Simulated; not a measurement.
# Calculated 37Cl NMR of the central transition for InCl2

Cell: a computed structure from the Materials Project (it need not be an observed phase), taken as it stands.

Space group Pnna (No. 52); a = 7.7104, b = 9.9209, c = 9.9426 Å.

```
site  Wyckoff  site symmetry       x       y       z
 In1       4c            ..2  0.2500  0.0000  0.1862
 In5       4d            2..  0.6883  0.2500  0.2500
 Cl9       8e              1  0.0006  0.0474  0.3194
Cl17       8e              1  0.3400  0.1865  0.0522
```

One atom of each set is listed.

Computed with an electronic-structure code: DFT, r2SCAN, plane waves and PAW, scalar-relativistic, 500 eV cutoff, Γ-centred 5×4×4 k-points, Fermi–Dirac smearing 0.05 eV.

37Cl has I = 3/2 and Q = -63.93 mb (Pyykkö 2018); at 23.5 T its Larmor frequency is ν₀ = 81.7 MHz. Only the quadrupole interaction is simulated: positions count from each site's isotropic chemical shift, and shift anisotropy, dipolar and J coupling are left out.

Q: Give C_Q, η, the quadrupolar product P_Q = |C_Q|(1 + η²/3)^½, the second-order isotropic shift and the breadth of the pattern (static powder) for each Cl site.

A: 

```json
{"site": "Cl9", "first shell": "1 In at 2.38 Å; also 1 In at 3.21 Å", "C_Q (MHz)": "-25.1", "η": "0.09", "P_Q (MHz)": "25.1", "δ_QIS (ppm)": "-2364", "breadth (kHz)": "1085"}
{"site": "Cl17", "first shell": "1 In at 2.38 Å; also 1 In at 3.29 Å", "C_Q (MHz)": "-23.9", "η": "0.24", "P_Q (MHz)": "24.1", "δ_QIS (ppm)": "-2174", "breadth (kHz)": "1102"}
```

δ_QIS = −(ν_Q²/30ν₀²)[I(I+1) − 3/4](1 + η²/3) × 10⁶ ppm with ν_Q = 3|C_Q|/[2I(2I−1)]; it falls as 1/B₀² in ppm, and the breadth as 1/B₀ in kHz.

At Cl9 and Cl17 V_zz points along its bond to In (within 4°) in each case.

With ν_Q/ν₀ up to 0.15, terms beyond second order are no longer negligible.

Without spin–orbit coupling (the program notes it for In) the gradients can shift by some per cent, and by up to a factor of two, as the program warns.

The run behind this (24 atoms in its input) needed 3.7 min of wall time on 2 threads of Arm Neoverse V2. Launch command: `dft run input.yaml --threads 2 --pin off --max-ram 5120MiB --backend cpu --events-out ev --progress --plain --runs-dir out`. The host was shared, and the program was a development build.
